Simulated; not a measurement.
Input and command of a plane-wave DFT calculation:

```yaml
crystal:
  lattice:
    - [4.4256158336, 0.0, 0.0]
    - [0.0, 4.4256158336, 0.0]
    - [0.0, 0.0, 4.4256158336]
  atoms:
    - { symbol: Sr, position: [0.5, 0.5, 0.5] }
    - { symbol: Ca, position: [0.0, 0.0, 0.0] }
basis:
  ecutwfc: 420
kpoints:
  mp_grid: { grid: [4, 4, 4] }
hamiltonian:
  xc: pbesol
scf:
  occupations: { method: gaussian, width: 0.1 }
output:
  forces: true
  stress: true
  eigenvalues: true
```

```bash
dft run input.yaml --threads 1 --pin off --max-ram 2560MiB --backend cpu --events-out ev --progress --plain --runs-dir out
```

Processor: Arm Neoverse V2, 1 thread, on a host shared with other jobs.

Estimate time, memory and problem size.

About 0.88 s on 1 thread of Arm Neoverse V2 (shared host), peak memory 0.28 GiB. It solves 14 bands at 10 k points (the mesh reduced by symmetry) with about 1743 plane waves, in 6 SCF iterations.
